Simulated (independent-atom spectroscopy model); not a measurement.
# Angle-resolved photoemission from 0.6 nm Al on GaAs

Simulated: angle-resolved photoelectron peak ratio of a uniform film on a substrate, with effective attenuation lengths from TPP-2M inelastic mean free paths (nominal band gaps) corrected for elastic scattering by the single-scattering albedo, Dirac-Hartree-Slater cross sections, magic-angle geometry in the dipole approximation. Angles are from the surface normal. Film Al (2.49 g/cm³) on GaAs (5.32 g/cm³), photon energy 1253.6 eV, peaks Al 2s (film) and As 3p3/2 (substrate).

Attenuation lengths: 2.42 nm for the film peak in the film, 2.38 nm for the substrate peak in the film and 1.98 nm in the substrate.

The ratio is R = R∞·[1 − exp(−d/(L_f cos θ))]/exp(−d/(L_s cos θ)), with L_f and L_s the first two lengths and R∞ = 0.8720 the ratio of the bulk signals, which holds the third.

```tsv
emission angle (°)	film/substrate ratio
0	0.247
10	0.251
20	0.265
30	0.291
40	0.335
45	0.369
50	0.413
55	0.475
```
